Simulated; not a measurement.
How the vibrations of VPt change with volume

Level of theory: DFT LDA, scalar-relativistic, plane waves, PAW. Plane waves to 420 eV; Γ-centred k mesh 16×16×12; Fermi-Dirac smearing of 0.15 eV. No spin polarisation. Phonons by linear response, acoustic sum rule imposed.

Equilibrium structure at this level:
```yaml
crystal:
  lattice:
    - [2.65488, 0.00000, 0.00000]
    - [0.00000, 2.65488, 0.00000]
    - [0.00000, 0.00000, 3.83081]
  atoms:
    - { symbol: V, position: [0.50000, 0.50000, 0.50000] }
    - { symbol: Pt, position: [0.00000, 0.00000, 0.00000] }
```

In a metal, frequencies depend on the k mesh and the smearing, soft modes most. Spin–orbit coupling is left out, which can shift energies with elements as heavy as these.

Cells at 0.98 and 1.02 times the equilibrium volume were relaxed in shape and atoms as far as symmetry leaves them free; γ = −d ln ν / d ln V, modes matched by rank.

(1) Give the optical frequencies at Γ (cm⁻¹) at the three volumes and the mode Grüneisen parameters.

(2) What pressures hold the two strained cells, and what bulk modulus follows?

Results:

(1)
| 0.98 V | V | 1.02 V | γ | degeneracy |
| --- | --- | --- | --- | --- |
| 187 | 178 | 169 | 2.46 | 2 |
| 248 | 234 | 220 | 2.96 | 1 |

(2) 5.99 GPa at 0.98 V and -5.34 GPa at 1.02 V, so B = −dP/d ln V ≈ 283 GPa.

Wall-clock times, where recorded: LDA cell relaxation (2 atoms), 41 s; LDA fixed-volume relaxation (2 runs, 2 atoms), 42 s each; LDA phonon run (3 runs), 2.1 to 2.2 min each. They ran on one thread of Arm Neoverse V1. This isn't a like-for-like benchmark. The hosts were shared, so the times are rough. The program was a development build.
